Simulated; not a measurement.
A run. Input:

Input:
```yaml
crystal:
  lattice:
    - [5.6536412753, 0.0, 0.0]
    - [-2.8268206377, 4.8961969683, 0.0]
    - [0.0, 0.0, 9.2326807117]
  atoms:
    - { symbol: Zr, position: [0.0, 0.0, 0.5] }
    - { symbol: Zr, position: [0.0, 0.0, 0.0] }
    - { symbol: Zr, position: [0.3333333333, 0.6666666667, 0.25] }
    - { symbol: Zr, position: [0.6666666667, 0.3333333333, 0.75] }
    - { symbol: Pt, position: [0.5, 0.5, 0.5] }
    - { symbol: Pt, position: [0.0, 0.5, 0.0] }
    - { symbol: Pt, position: [0.5, 0.0, 0.5] }
    - { symbol: Pt, position: [0.5, 0.5, 0.0] }
    - { symbol: Pt, position: [0.0, 0.5, 0.5] }
    - { symbol: Pt, position: [0.5, 0.0, 0.0] }
    - { symbol: Pt, position: [0.8298395755, 0.659679151, 0.25] }
    - { symbol: Pt, position: [0.1701604245, 0.340320849, 0.75] }
    - { symbol: Pt, position: [0.1701604245, 0.8298395755, 0.75] }
    - { symbol: Pt, position: [0.8298395755, 0.1701604245, 0.25] }
    - { symbol: Pt, position: [0.340320849, 0.1701604245, 0.25] }
    - { symbol: Pt, position: [0.659679151, 0.8298395755, 0.75] }
kpoints:
  mp_grid: { grid: [9, 9, 5] }
basis: { xc_grid: 2 }
hamiltonian:
  xc: pbesol
  pseudopotentials: { kind: paw }
scf:
  occupations: { method: gaussian, width: 0.1 }
relax:
  f_tol: 0.002
  max_steps: 60
  cell: { stress_tol: 0.015 }
output: { eigenvalues: true }
```

Output (shortened):

```
Pseudopotential: Zr, paw, valence charge 12
Pseudopotential: Pt, paw, valence charge 18
Functional definition: PBEsol
Crystal: 16 atoms, lattice volume = 255.573 Å³
Basis set: ecut = 420 eV, 4963 PW (Γ), exchange–correlation on 80×80×128 points (8 copies of the dense FFT grid, shifted against one another)
Bands: 159, of which v1, the nominal top of the filled ones, is band 132 counted from 1 (131 counted from 0)
Symmetry: 24 space group operations
Space group: P63/mmc (ITA 194), of the structure as read, at distance tolerance 6.3e-5 Å
k-points: 36 of 405
SCF 1 converged in 7 iterations: F = -165137.451142 eV  dr2 = 2.13e-8
relax step   1: F+E_penalty+E_count = -165137.45114242 eV  Δ(F+E_penalty+E_count) = +0.000e0 eV  max|allowed force component| = 2.703e-3 eV/Å  Δτ_max = 0.0000 Å  P = +0.040 GPa  Ω = 255.573 Å³  (7 SCF iters, dr2 threshold 1.00e-7 eV, accepted)
Crystal: 16 atoms, lattice volume = 255.722 Å³
SCF 2 converged in 6 iterations: F = -165137.451049 eV  dr2 = 3.39e-10
relax step   2: F+E_penalty+E_count = -165137.45104858 eV  Δ(F+E_penalty+E_count) = +9.384e-5 eV  max|allowed force component| = 3.187e-3 eV/Å  Δτ_max = 0.0003 Å  P = -0.106 GPa  Ω = 255.722 Å³  energy of the carried Pulay correction = -5.688e-5 eV  (6 SCF …
Crystal: 16 atoms, lattice volume = 255.613 Å³
SCF 3 converged in 7 iterations: F = -165137.451147 eV  dr2 = 8.12e-12
relax step   3: F+E_penalty+E_count = -165137.45114701 eV  Δ(F+E_penalty+E_count) = -4.588e-6 eV  max|allowed force component| = 1.386e-4 eV/Å  Δτ_max = 0.0002 Å  P = +0.001 GPa  Ω = 255.613 Å³  energy of the carried Pulay correction = -1.532e-5 eV  (7 SCF iters, accepted)
Crystal: 16 atoms, lattice volume = 255.613 Å³
SCF 4 converged in 8 iterations: F = -165137.451167 eV  dr2 = 1.54e-16
relax step   4: F+E_penalty+E_count = -165137.45116689 eV  Δ(F+E_penalty+E_count) = -1.988e-5 eV  max|allowed force component| = 1.384e-4 eV/Å  Δτ_max = 0.0000 Å  P = +0.001 GPa  Ω = 255.613 Å³  stress off target by 7.80e-4 GPa  SCF on the basis re-selected …
SCF converged after 8 iterations
Stability not checked: this state was not tested for a lower state beside it, because too few of the mixer's solves of this state at the end of the SCF gave a …
Free energy (F): -165137.451167 eV
Harris-Foulkes:  -165137.451167 eV  (|F-HF|=0.00e0)
Internal energy: -165137.441425 eV  (E = F + TS)
E sigma→0 (E₀):  -165137.446296 eV
Entropy (-TS):   -0.009742 eV (-0.609 meV/atom)
Fermi energy:    22.009303 eV
--- Per-component energies (eV) ---
  E_band       = -1964.776746
  E_kinetic    = 9010.503826
  E_local      = -21217.325340  (includes V_loc(G=0)·N_el)
  E_nonlocal   = 2745.375881
  E_hartree    = 7864.695995
  E_xc         = -3782.907520
  E_vxc        = -4412.542976  (∫ρ·V_xc dr)
  E_paw        = -123394.706801  (= ΣΔE_a)
  E_vpaw       = -3820.182513  (= ΣTr[D̂ρ^β])
  E_aug_tail   = 0.002386  (compensation charges beyond the density's cutoff)
  E_ewald      = -36367.186509
  E_core_change = 4.106656  (= ΣΔE_core)
  E_smearing   = -0.009742  (= −TS)
  E_closure    = 0.000000  (closes the sum)
  Σ components = -165137.451167   (vs F -165137.451167, Δ=0.00e0)
--- Forces (eV/Å), atoms counted from 1 ---
  atom   1  Zr     0.00000000     0.00000000     0.00000000
  atom   2  Zr     0.00000000     0.00000000     0.00000000
  atom   3  Zr     0.00000000     0.00000000     0.00000000
  atom   4  Zr     0.00000000     0.00000000     0.00000000
  atom   5  Pt     0.00000000     0.00000000     0.00000000
  atom   6  Pt     0.00000000     0.00000000     0.00000000
  atom   7  Pt     0.00000000     0.00000000     0.00000000
  atom   8  Pt     0.00000000     0.00000000     0.00000000
  atom   9  Pt     0.00000000     0.00000000     0.00000000
  atom  10  Pt     0.00000000     0.00000000     0.00000000
  atom  11  Pt     0.00000000    -0.00013837     0.00000000
  atom  12  Pt     0.00000000     0.00013837     0.00000000
  atom  13  Pt     0.00011983    -0.00006919     0.00000000
  atom  14  Pt    -0.00011983     0.00006919     0.00000000
  atom  15  Pt     0.00011983     0.00006919     0.00000000
  atom  16  Pt    -0.00011983    -0.00006919     0.00000000
  max |Σ_I F_I| component: 1.62e-17 eV/Å
--- Stress (GPa, compression-positive) ---
        0.000780       0.000000       0.000000
        0.000000       0.000780       0.000000
        0.000000       0.000000      -0.000052
  P = ⅓ Tr σ = 0.0005 GPa (0.005 kbar)
--- Band table (eV; the first three rows and the last of 36) ---
  k-point 0: bands = ["-76.7981", "-76.7925", "-76.7843", "-76.7817", "-76.7817", "-76.7799", "-76.7799", "-76.7787", "-76.7711", "-76.7711", "-76.7693", "-76.7693", "-31.1442", "-31.1387", "-31.1269", "-31.1269", "-31.1186", "-31.1144", "-31.1013", …
  k-point 1: bands = ["-76.7977", "-76.7933", "-76.7835", "-76.7816", "-76.7816", "-76.7801", "-76.7801", "-76.7791", "-76.7709", "-76.7709", "-76.7695", "-76.7695", "-31.1438", "-31.1394", "-31.1233", "-31.1233", "-31.1188", "-31.1169", "-31.0975", …
  k-point 2: bands = ["-76.7966", "-76.7950", "-76.7818", "-76.7812", "-76.7812", "-76.7806", "-76.7806", "-76.7802", "-76.7704", "-76.7704", "-76.7699", "-76.7699", "-31.1426", "-31.1410", "-31.1190", "-31.1187", "-31.1131", "-31.1131", "-31.0982", …
  k-point 35: bands = ["-76.7900", "-76.7900", "-76.7868", "-76.7868", "-76.7819", "-76.7811", "-76.7760", "-76.7760", "-76.7745", "-76.7737", "-76.7705", "-76.7705", "-31.1126", "-31.1126", "-31.0928", "-31.0824", "-31.0658", "-31.0658", "-31.0573", …
--- Relaxed structure (3 steps of the walk, 2 accepted, 1 SCFs on fresh bases) ---
  F+E_penalty+E_count = -165137.45116689 eV   max|allowed force component| = 1.384e-4 eV/Å   (the final SCF, on the basis selected at the relaxed cell)
  cell:  # Å, volume = 255.6132 Å³
    - [5.653344753249458, 2.8866025789854432e-11, 0.0]
    - [-2.8266723766497277, 4.895940172651066, 0.0]
    - [0.0, 0.0, 9.235101267236583]
  atoms:
    - { symbol: Zr, position: [0.0, 0.0, 0.5000000000000001] }
    - { symbol: Zr, position: [0.0, 0.0, 0.0] }
    - { symbol: Zr, position: [0.3333333333333333, 0.6666666666666667, 0.25000000000000006] }
    - { symbol: Zr, position: [0.6666666666666667, 0.3333333333333333, 0.7500000000000001] }
    - { symbol: Pt, position: [0.5, 0.49999999999999994, 0.5000000000000001] }
    - { symbol: Pt, position: [-1.350216612745965e-70, 0.5, 0.0] }
    - { symbol: Pt, position: [0.5, 0.0, 0.5000000000000001] }
    - { symbol: Pt, position: [0.5, 0.49999999999999994, 0.0] }
    - { symbol: Pt, position: [0.0, 0.5, 0.5000000000000001] }
    - { symbol: Pt, position: [0.5, 0.0, 0.0] }
    - { symbol: Pt, position: [0.8298552045573286, 0.6597104091146575, 0.25000000000000006] }
    - { symbol: Pt, position: [0.1701447954426712, 0.3402895908853424, 0.7500000000000001] }
    - { symbol: Pt, position: [0.1701447954426712, 0.8298552045573289, 0.7500000000000001] }
    - { symbol: Pt, position: [0.8298552045573289, 0.1701447954426712, 0.25000000000000006] }
    - { symbol: Pt, position: [0.3402895908853424, 0.17014479544267122, 0.25000000000000006] }
    - { symbol: Pt, position: [0.6597104091146576, 0.8298552045573289, 0.7500000000000001] }
```

Cost: about 5 core-minutes (a rough figure) on shared cores.

Space group P6_3/mmc. The workflow started from a Materials Project entry (that database holds measured and hypothetical structures alike); the Crystallography Open Database copy checked does not list it. COD files the formula under space group No. 221. Its standing as an ambient phase is unchecked. Symmetry was held in the PBEsol relaxation; whether a distortion lowers the energy is not shown. No spin polarisation was allowed. Spin–orbit coupling is left out wherever it is not named.

Potentials: the later of the program's two PAW sets.

The program is a plane-wave DFT code.
